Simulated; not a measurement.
An input:

Input:
```yaml
crystal:
  lattice:
    - [2.6880517288, 0.0, 0.0]
    - [-1.3440258644, 2.3279210838, 0.0]
    - [0.0, 0.0, 36.0]
  periodic: [true, true, false]
  atoms:
    - { symbol: O, position: [0.0, 0.0, 0.4331400639] }
    - { symbol: Cr, position: [0.6666666667, 0.3333333333, 0.464343897] }
    - { symbol: C, position: [0.0, 0.0, 0.5] }
    - { symbol: Cr, position: [0.3333333333, 0.6666666667, 0.535656103] }
    - { symbol: O, position: [0.0, 0.0, 0.5668599361] }
kpoints:
  mp_grid: { grid: [30, 30, 1] }
basis: { xc_grid: 2 }
hamiltonian:
  xc: pbe
  pseudopotentials: { kind: paw }
scf:
  occupations: { method: gaussian, width: 0.05 }
relax:
  f_tol: 0.002
  max_steps: 80
  cell: { stress_2d_tol: 0.01 }
output:
  eigenvalues: true
```

Q: How many symmetry operations and irreducible k-points will the run report?

A: 12 operations, 91 of 900 k-points.

Q: With a cutoff of 420 eV, how many plane waves at Γ?

A: 4483.

It took about 2.4 core-minutes (a rough figure) on shared server cores.

Space group P-3m1 (M2XT2 MXene (hcp sites)-type). The layer was typed in or built on a layer type; whether it exists free-standing was not checked. The PBE relaxation kept the symmetry of its start; whether a distortion lowers the energy is not shown. The run is not spin-polarised. No Hubbard U is applied.

Potentials: the later of the program's two PAW sets.

The program is a plane-wave DFT code.
